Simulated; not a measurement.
CoCl2:
```
CoCl2
1.0
    1.71428     0.98974     6.18688
   -1.71428     0.98974     6.18688
    0.00000    -1.97948     6.18688
Co Cl
1 2
Direct
  0.00000   0.00000   0.00000
  0.73839   0.73839   0.73839
  0.26161   0.26161   0.26161
```
The run is spin-polarised; directions of the spins, atom by atom: ↑ 0 0.

Relaxed with PBEsol.

Which orbitals make up the states near the Fermi level in PBEsol in a plane-wave PAW code?

Within 0.5 eV of the Fermi level: Co 3d 87 %, Cl 3p 12 %. Projections are on Löwdin-orthogonalised atomic valence shells; empty p or d shells of many metals are not among them.

Tabulate the density of states.

States/eV per cell of 3 atoms, in 0.25 eV bins, energy from the Fermi level.

| E (eV) | total | Cl 3p | Co 3d | Co 4s |
|---|---|---|---|---|
| -7.85 | 0.00 | 0.00 | 0.00 | 0.00 |
| -7.60 | 0.00 | 0.00 | 0.00 | 0.00 |
| -7.35 | 0.00 | 0.00 | 0.00 | 0.00 |
| -7.10 | 0.00 | 0.00 | 0.00 | 0.00 |
| -6.85 | 0.00 | 0.00 | 0.00 | 0.00 |
| -6.60 | 0.00 | 0.00 | 0.00 | 0.00 |
| -6.35 | 0.36 | 0.27 | 0.03 | 0.06 |
| -6.10 | 0.96 | 0.71 | 0.08 | 0.15 |
| -5.85 | 1.95 | 1.45 | 0.17 | 0.28 |
| -5.60 | 2.32 | 1.71 | 0.21 | 0.29 |
| -5.35 | 4.35 | 3.47 | 0.55 | 0.17 |
| -5.10 | 3.83 | 3.13 | 0.42 | 0.13 |
| -4.85 | 1.94 | 1.44 | 0.44 | 0.02 |
| -4.60 | 4.88 | 2.70 | 2.09 | 0.03 |
| -4.35 | 3.20 | 2.08 | 1.03 | 0.02 |
| -4.10 | 2.15 | 1.60 | 0.48 | 0.02 |
| -3.85 | 2.85 | 2.32 | 0.45 | 0.02 |
| -3.60 | 5.67 | 4.45 | 1.09 | 0.02 |
| -3.35 | 4.27 | 3.44 | 0.74 | 0.02 |
| -3.10 | 3.11 | 2.55 | 0.50 | 0.01 |
| -2.85 | 3.92 | 2.17 | 1.69 | 0.01 |
| -2.60 | 3.82 | 1.96 | 1.80 | 0.01 |
| -2.35 | 1.83 | 1.24 | 0.56 | 0.01 |
| -2.10 | 2.10 | 0.70 | 1.38 | 0.01 |
| -1.85 | 4.97 | 1.05 | 3.87 | 0.03 |
| -1.60 | 1.51 | 0.38 | 1.12 | 0.00 |
| -1.35 | 0.00 | 0.00 | 0.00 | 0.00 |
| -1.10 | 0.83 | 0.38 | 0.43 | 0.00 |
| -0.85 | 3.12 | 1.54 | 1.53 | 0.00 |
| -0.60 | 5.85 | 2.02 | 3.71 | 0.02 |
| -0.35 | 2.67 | 0.49 | 2.14 | 0.01 |
| -0.10 | 3.79 | 0.26 | 3.49 | 0.00 |
| 0.15 | 3.73 | 0.23 | 3.45 | 0.02 |
| 0.40 | 0.00 | 0.00 | 0.00 | 0.00 |
| 0.65 | 0.00 | 0.00 | 0.00 | 0.00 |
| 0.90 | 0.00 | 0.00 | 0.00 | 0.00 |
| 1.15 | 0.75 | 0.15 | 0.57 | 0.00 |
| 1.40 | 4.08 | 0.97 | 3.01 | 0.00 |
| 1.65 | 3.15 | 0.76 | 2.31 | 0.00 |
| 1.90 | 0.02 | 0.00 | 0.02 | 0.00 |
| 2.15 | 0.00 | 0.00 | 0.00 | 0.00 |
| 2.40 | 0.00 | 0.00 | 0.00 | 0.00 |
| 2.65 | 0.00 | 0.00 | 0.00 | 0.00 |
| 2.90 | 0.00 | 0.00 | 0.00 | 0.00 |
| 3.15 | 0.00 | 0.00 | 0.00 | 0.00 |
| 3.40 | 0.00 | 0.00 | 0.00 | 0.00 |
| 3.65 | 0.00 | 0.00 | 0.00 | 0.00 |
| 3.90 | 0.00 | 0.00 | 0.00 | 0.00 |
| 4.15 | 0.01 | 0.00 | 0.00 | 0.01 |
| 4.40 | 0.04 | 0.01 | 0.00 | 0.03 |
| 4.65 | 0.20 | 0.03 | 0.00 | 0.11 |

Space group R-3m. The first step of the workflow began from a Materials Project structure, measured or hypothetical; the Crystallography Open Database files this formula in space group No. 166, but the cells were not matched. Its standing as an ambient phase is unchecked. Symmetry was held in the PBEsol relaxation; whether a distortion lowers the energy is not shown. Magnetic state: ferromagnetic, chosen from 4 collinear starts compared on coarse meshes (ties went to the first, and starts can fall back to one state), not a proven ground state. No Hubbard U is applied. A crystal of weakly bound layers computed without a dispersion correction: the cell and the soft elastic constants depend strongly on that. The compound may be a true metal, but semilocal functionals without U, or a wrong spin order, can also close a gap.

Potentials: the earlier of the program's two PAW sets. The files were generated under PBE; for other functionals the program regenerates the frozen cores, and for LDA and PBEsol the local potential too.
